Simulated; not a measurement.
SiO2 (rutile, P4_2/mnm), the unnamed program at the PBEsol level (PAW). The conduction-band minimum lies at Γ, with 1 equivalent valley. Second derivatives d²E/dk² of the lowest band at one valley (eV·Å²), along Cartesian directions:

| direction | d²E/dk² |
|---|---|
| [100] | 16.12 |
| [010] | 16.12 |
| [001] | 20.43 |
| [110] | 16.12 |
| [101] | 18.27 |
| [011] | 18.27 |

**Question.** Find the principal effective masses, the density-of-states mass and the conductivity mass.

**Answer.** Off-diagonal terms follow from H_xy = H[110] − (H_xx + H_yy)/2, and m*/mₑ = 7.620 eV·Å² over each eigenvalue: 0.37, 0.47, 0.47. One valley's DOS mass (m₁m₂m₃)^(1/3) = 0.44, conductivity mass 3/(Σ 1/mᵢ) = 0.43 mₑ.

**Question.** What effective density of states Nc follows at 300 K for parabolic valleys?

**Answer.** Nc = 2.509e19 × 1 × (0.44)^(3/2) ≈ 7.3e18 cm⁻³.

This is a known high-pressure phase of the composition, computed here at zero pressure and temperature. Symmetry was held in the PBEsol relaxation; its stability against distortions is not shown here.

Potentials: the earlier of the program's two PAW sets. The files were generated under PBE; for other functionals the program regenerates the frozen cores, and for LDA and PBEsol the local potential too.

Edges and masses are those of Kohn–Sham bands, whose gap is no quasiparticle gap.
